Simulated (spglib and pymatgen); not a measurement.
The cell below is in an arbitrary setting: basis, origin, orientation and order of atoms are not standard.

```
Yb(SiRh)2
1.0
    4.10026    -4.10026     0.00000
   -2.05013    -2.05013     4.96743
   -2.05013     2.05013    -4.96743
Rh Si Yb
2 2 1
Direct
  0.96269   0.64375   0.98902
  0.46269   0.64375   0.98902
  0.83809   0.14375   0.23982
  0.58729   0.14375   0.73822
  0.21269   0.14375   0.98902
```

Q: What is the symmetry of this crystal? Give space group, standard cell and sites.

A: Tetragonal, point group 4/mmm, Pearson symbol tI10; the primitive cell holds 5 atoms. Sites, in one of the equivalent choices of origin:

Space group I4/mmm (No. 139); a = 4.1003 Å, b = 4.1003 Å, c = 9.9349 Å, α = 90.00°, β = 90.00°, γ = 90.00°

```json
[
 {"atom": "Yb", "site": "2a", "symmetry": "4/mmm", "x": "0.0000", "y": "0.0000", "z": "0.0000"},
 {"atom": "Si", "site": "4e", "symmetry": "4mm", "x": "0.0000", "y": "0.0000", "z": "0.3746"},
 {"atom": "Rh", "site": "4d", "symmetry": "-4m2", "x": "0.0000", "y": "0.5000", "z": "0.2500"}
]
```

The structure is the DFT-relaxed one (GGA, GGA+U or r2SCAN) of Materials Project entry mp-10626. Analysis: spglib and pymatgen, 0.01 Å.
